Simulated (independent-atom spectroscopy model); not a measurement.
X-ray reflectivity of Cr / SiO₂ / Fe / Al₂O₃

Simulated: specular X-ray reflectivity by Parratt recursion with Névot-Croce roughness and Henke factors; no beam divergence or background; θ is the grazing angle of incidence, not 2θ. Photon energy 8047.8 eV; layers from the top.

```csv
layer,density (g/cm³),thickness (nm),roughness of its top (nm)
Cr,7.01,19.5,0.86
SiO₂,2.01,7.47,0.18
Fe,7.69,32,0.15
Al₂O₃,3.95,substrate,0.26
```

```tsv
θ (°)	log₁₀ R
0.07	-0.02
0.09	-0.02
0.11	-0.03
0.13	-0.03
0.15	-0.04
0.17	-0.05
0.19	-0.06
0.21	-0.06
0.23	-0.07
0.25	-0.09
0.27	-0.10
0.29	-0.12
0.31	-0.16
0.33	-0.18
0.35	-0.21
0.37	-0.30
0.39	-0.51
0.41	-1.06
0.43	-1.81
0.45	-1.05
0.47	-0.96
0.49	-1.00
0.51	-1.32
0.53	-2.03
0.55	-2.22
0.57	-2.27
0.59	-1.89
0.61	-1.84
0.63	-2.29
0.65	-2.42
0.67	-2.19
0.69	-2.27
0.71	-2.11
0.73	-1.98
0.75	-2.19
0.77	-2.89
0.79	-4.83
0.81	-3.45
0.83	-2.56
0.85	-2.15
```

The reflectivity stays below one half from 0.39° on. Away from its ends the grid shows 5 minima deeper than 0.02 in log₁₀ R, and log₁₀ R is -2.1 at 0.85°. Above the critical angle this step would barely resolve the fastest fringes.
